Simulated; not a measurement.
NaF:
```
CELL_PARAMETERS angstrom
      3.89224     0.00000     0.00000
     -1.94612     3.37078     0.00000
      0.00000     0.00000     4.58455
ATOMIC_POSITIONS crystal
  Na 0.33333 0.66667 0.75000
  F  0.66667 0.33333 0.75000
  Na 0.66667 0.33333 0.25000
  F  0.33333 0.66667 0.25000
```

x, y and z are the axes in which the lattice vectors are written.

### Question
Give the high-frequency dielectric tensor and the Born effective charge tensors of the independent atoms from DFPT, PBEsol (plane waves, PAW).

### Answer

ε∞:
```
1.75  0.00  0.00
0.00  1.75  0.00
0.00  0.00  1.75
```
Z* of atom 1 (Na), rows: field, columns: displacement, in e:
```
0.96  0.00  0.00
0.00  0.96  0.00
0.00  0.00  1.02
```
Z* of atom 2 (F), rows: field, columns: displacement, in e:
```
-0.96   0.00   0.00
 0.00  -0.96   0.00
 0.00   0.00  -1.02
```

Space group P6_3/mmc. The start of the workflow was typed in or built on a structure type; neither database checked (COD, Materials Project) lists it. It is not the phase usual at ambient conditions (space group No. 225). The PBEsol relaxation kept the symmetry of its start; phonons on a q-mesh show no instability.

Potentials: the later of the program's two PAW sets.
